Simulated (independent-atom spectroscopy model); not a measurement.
Ru: electron backscattering and penetration

Material: Ru, density 12.41 g/cm³ (nominal value). Monte Carlo simulation with 6000 electron tracks, free-atom Dirac elastic cross sections and the Joy-Luo stopping power; no straggling, secondaries or channelling.

Beam tilt 30° from the normal.

```csv
beam (keV),backscatter coefficient,mean exit energy / beam energy,depth holding 99 % of tracks (nm),median deposition depth (nm),radius holding 90 % of exits (nm)
5,0.41,0.73,85,24,44
20,0.42,0.75,740,220,410
25,0.44,0.75,1100,300,590
```

Run: 1.5 s of CPU time on 1 thread of Intel(R) Xeon(R) Processor @ 2.60GHz (shared host), peak memory 0.87 GiB.
